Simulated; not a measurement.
Given:

LiCl:
```yaml
crystal:
  lattice:
    - [0.00000, 2.53237, 2.53237]
    - [2.53237, 0.00000, 2.53237]
    - [2.53237, 2.53237, 0.00000]
  atoms:
    - { symbol: Li, position: [0.00000, 0.00000, 0.00000] }
    - { symbol: Cl, position: [0.50000, 0.50000, 0.50000] }
```

This is the PBEsol-relaxed structure.

Q: All from the unnamed program at the PBEsol level (PAW), unless another level is named. Predict the HSE06 gap on the PBEsol cell.

A: 7.96 eV.

Q: What about the hole effective mass?

A: 0.57, 2.0, 13 mₑ (principal values).

Q: Next, the formation energy from the elements (no fitted shifts)?

A: -1.83 eV/atom.

Q: What about the electron effective mass?

A: 0.46 mₑ (isotropic).

Q: Next, the band gap?

A: 6.35 eV (smallest direct gap 6.35 eV).

Q: And the valence-band maximum?

A: on the K–Γ line, 79 % of the way from K.

Space group Fm-3m (rock salt). The cell was relaxed with PBEsol under the symmetry of its start. The references are the lowest solids computed at this level, not always the standard phases (solids in place of the gases).

Potentials: the earlier of the program's two PAW sets. The files were generated under PBE; for other functionals the program regenerates the frozen cores, and for LDA and PBEsol the local potential too.
